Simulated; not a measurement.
A comparison from first-principles data. At a fixed gate capacitance, leakage is set by how thick the film may be and how fast states decay in it.

The yardstick is sapphire. Target: an equivalent oxide thickness (EOT) of 0.8 nm, defined with 3.9 for SiO2. Assumed for all rows: a barrier of 0.3 times the gap and a tunnelling mass of 0.3 mₑ.

Levels of theory: gap: HSE06, on its own or a semilocal cell; ε₀, ε∞: r²SCAN, linear response, mean over directions (which differ by under 30 %). The HSE06 gaps are on its own cell throughout.

Spin–orbit coupling is left out unless named; it moves the gap of RbCl, SrO by under 0.05 eV.

The figures follow from the printed values by these rules: thickness t = EOT × ε₀/3.9; decay constant k = 5.123 nm⁻¹ × √(m φ/eV); attenuation 2kt/ln 10 = 0.8686 k t decades.

| crystal | E_g (eV) | ε₀ (static) | ε∞ | thickness (nm) | decay constant (1/nm) | attenuation (decades) |
|---|---|---|---|---|---|---|
| RbCl (rock salt) | 6.18 | 4.83 | 2.24 | ? | ? | ? |
| SrO (rock salt) | 4.79 | 17.0 | 3.52 | ? | ? | ? |
| CaO (rock salt) | 5.31 | 14.0 | 3.52 | ? | ? | ? |
| sapphire (α-Al2O3), reference | 8.16 | 9.94 | 3.06 | 2.039 | 4.390 | 7.78 |

Q: Fill in the missing entries.

A: 
- RbCl: t = 0.8 × 4.83/3.9 = 0.9908 nm; k = 5.123 × √(0.3 × 0.3 × 6.18) = 3.821 1/nm; attenuation: 0.8686 × 3.821 × 0.9908 = 3.29 decades.
- CaO: t = 0.8 × 14.0/3.9 = 2.872 nm; k = 5.123 × √(0.3 × 0.3 × 5.31) = 3.542 1/nm; attenuation: 0.8686 × 3.542 × 2.872 = 8.84 decades.
- SrO: t = 0.8 × 17.0/3.9 = 3.487 nm; k = 5.123 × √(0.3 × 0.3 × 4.79) = 3.364 1/nm; attenuation: 0.8686 × 3.364 × 3.487 = 10.2 decades.

By attenuation (highest first): SrO (10.2 ± 0.96), CaO (8.84 ± 0.83) ≈ sapphire (7.78 ± 0.73), RbCl (3.29 ± 0.31). The ± follows from allowances picked for this note (gap 10 %, ε₀ 8 %), carried to first order and added in quadrature; ≈ joins neighbours closer than their two ± added in quadrature. At the edge of that rule, so that a last digit could turn the call: sapphire and CaO. On this figure 1 of 3 candidates do clearly better than the reference.

Real barriers are band offsets to the channel, which are not computed here, and gate films are mostly amorphous or polycrystalline. Soft polar modes that raise ε₀ also scatter channel carriers. HSE06 gaps come from coarse meshes and special points. Where several phases of a formula are at hand, those over 0.1 eV/atom above the lowest were not drawn (by r²SCAN where it compared them, else by the largest value; a layered or molecular lowest phase counts only with a dispersion term); other phases could lie lower still. Crystals of Pb, Bi, Tl or Hg, those whose gap spin–orbit coupling moves by over 0.3 eV, and those of Te, I or Sb with no such test at hand were not drawn. Values belong to the structures named, which need not be the stable ones; other polymorphs differ. The rows are a sample and no shortlist: familiar crystals first, some related and some not, whatever their agreement with measurement; tables with many equal figures were not kept. Limits of the draw: gap over 3.5 eV, ε₀ under 150; for ε, a gap over 0.5 eV at its level, values under 300, no layered crystals; no unfamiliar magnets, and cubic perovskites only if shown or known to be stable. As a rule kept out of such tables: 4f compounds, open-shell compounds run without a Hubbard term, cells found unstable in the tests at hand, cells close to a higher symmetry, and runs set to a pressure or over 12 % in volume from the crystal's fullest run.
